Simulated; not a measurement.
**CmNiSi (BaPtSb-type structure)**

Computed with an electronic-structure code (plane waves, PAW, 420 eV cutoff): PBE+U (U_eff = 4 eV on Cm 5f), scalar-relativistic, collinear spin, Γ-centred 6×6×4 mesh, 0.05 eV Gaussian smearing; PAW files: the program's generated set soft_2.

```
Cm Ni Si
1.0
     3.99140    0.00000    0.00000
    -1.99570    3.45665    0.00000
     0.00000    0.00000    4.18709
Cm Ni Si
1 1 1
Cartesian
  0.0000 0.0000 0.0000
  1.9957 1.1522 2.0935
  0.0000 2.3044 2.0935
```

The structure was built from a prototype; whether the compound forms in it isn't claimed.

Starting moments (μB, in the order of the atoms): 7.63, -0.05, 0.0.

The open shells were started in several ways at this geometry:
- carried from the relaxation
- from atoms, symmetry kept, no search for lower states
- from atoms, default search
- from atoms, wider search

Task: Do they end in different states?

Result: No. All 4 end within 0.5 meV/atom, with a gap of zero (metallic), spin moments Cm 6.97; Ni 0.10 μB and occupations Cm1 up: 1.00 1.00 1.00 1.00 1.00 1.00 1.00; Cm1 down: 0.01 0.01 0.01 0.01 0.01 0.01 0.01.

No spin–orbit coupling, a notable omission for heavy elements. Site moments are of spin, integrated over atomic spheres. The k-mesh is coarse, so small energy differences aren't converged.

Timing: 5 of the runs behind this (inputs of 3 atoms) needed 11 s to 2 min of wall time each (median 14 s), on 2 threads of Arm Neoverse N1. Launch command: `dft run input.yaml --threads 2 --pin off --max-ram 3072MiB --backend cpu --events-out ev --progress --plain --runs-dir out`. The hosts were shared with other jobs. The program was a development build.
